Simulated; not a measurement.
MgSiN2 in space group Pna2_1 (No. 33; N on 4a, N on 4a, Si on 4a, Mg on 4a) at seven volumes, the unnamed program at the PBEsol level (PAW), shape and atoms relaxed at each. One row is withheld.

```json
[
 {"V (Å³/atom)": "9.698", "P (GPa)": "?", "gap on the k-mesh (eV)": "?"},
 {"V (Å³/atom)": "10.018", "P (GPa)": "12.36", "gap on the k-mesh (eV)": "4.62"},
 {"V (Å³/atom)": "10.337", "P (GPa)": "5.73", "gap on the k-mesh (eV)": "4.33"},
 {"V (Å³/atom)": "10.657", "P (GPa)": "0.00", "gap on the k-mesh (eV)": "4.06"},
 {"V (Å³/atom)": "10.977", "P (GPa)": "-4.95", "gap on the k-mesh (eV)": "3.80"},
 {"V (Å³/atom)": "11.297", "P (GPa)": "-9.20", "gap on the k-mesh (eV)": "3.54"},
 {"V (Å³/atom)": "11.616", "P (GPa)": "-12.86", "gap on the k-mesh (eV)": "3.30"}
]
```

Problem. Fit the shown pressures and predict the withheld one.

Solution. P = (3/2)B₀(x^(7/2) − x^(5/2))[1 + (3/4)(B′ − 4)(x − 1)] with x = (V₀/V)^(2/3). Least squares on the six rows gives V₀ = 10.657 Å³/atom, B₀ = 177 GPa, B′ = 3.96. At V = 9.698, x = 1.0649 and P = 20.12 GPa. The run itself gave 19.97 GPa.

Problem. Do the same for the gap.

Solution. A parabola in y = ln(V/V₀) gives E_g = 4.06 + (-8.9)y + (1)y² eV; at y = -0.0943 that is 4.92 eV. The run gave 4.92 eV.

Symmetry was held in the PBEsol relaxation; of distortions, only those at the zone centre were tested.

Potentials: the later of the program's two PAW sets.
